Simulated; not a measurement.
Crystals of one structure type (rock salt) and one family of elements, relaxed and computed with an electronic-structure code at the PBE level (PAW).

| crystal | K_Hill (GPa) | G_Hill (GPa) |
|---|---|---|
| RbI | 9.4 | 4.8 |
| CsCl | 12.2 | 6.1 |
| NaBr | 19.4 | 11.3 |
| LiI | 19.8 | ? |
| RbF | 24.6 | 13.2 |

Fit a straight line to ln G against ln K and predict the withheld value.

Least squares on the 4 shown rows: ln G = 1.10 × ln K + (-0.905), with a scatter of 4 %. For LiI this gives 10.8. The run itself gave 12.4, outside the scatter: the line misses something about this case.

Not the usual ambient phase: CsCl, rock salt. All cells were relaxed under the symmetry of their starts (and spin orders); stability against distortions was not tested throughout. Scalar-relativistic: spin–orbit coupling is off unless named, which matters more the heavier the elements.

Potentials: the later of the program's two PAW sets.
